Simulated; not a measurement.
Input:

TiAl₃:
```cif
data_Al6Ti2
_chemical_formula_sum 'Al6 Ti2'
_space_group_name_H-M_alt 'I4/mmm'
_space_group_IT_number 139
_space_group_name_Hall '-I 4 2'
_cell_length_a 3.84524
_cell_length_b 3.84524
_cell_length_c 8.62211
_cell_angle_alpha 90.000
_cell_angle_beta 90.000
_cell_angle_gamma 90.000
loop_
_atom_site_label
_atom_site_type_symbol
_atom_site_symmetry_multiplicity
_atom_site_Wyckoff_symbol
_atom_site_fract_x
_atom_site_fract_y
_atom_site_fract_z
_atom_site_occupancy
Al1 Al 2 b 0.00000 0.00000 0.50000 1
Al2 Al 4 d 0.00000 0.50000 0.25000 1
Ti1 Ti 2 a 0.00000 0.00000 0.00000 1
```
(The calculation used a cell of 4 atoms; values per cell refer to that cell.)

This is the PBE-relaxed structure.

Q: All from plane-wave PAW PBE, unless another level is named. Estimate the formation energy from the elements (no fitted shifts).

A: -0.39 eV/atom.

Q: What about the density of states at the Fermi level?

A: 0.43 states/eV per atom (mean over ±0.08 eV).

The cell was relaxed with PBE under the symmetry of its start. No spin polarisation was allowed. The references are the lowest solids computed at this level, not always the standard phases.

Potentials: the later of the program's two PAW sets.
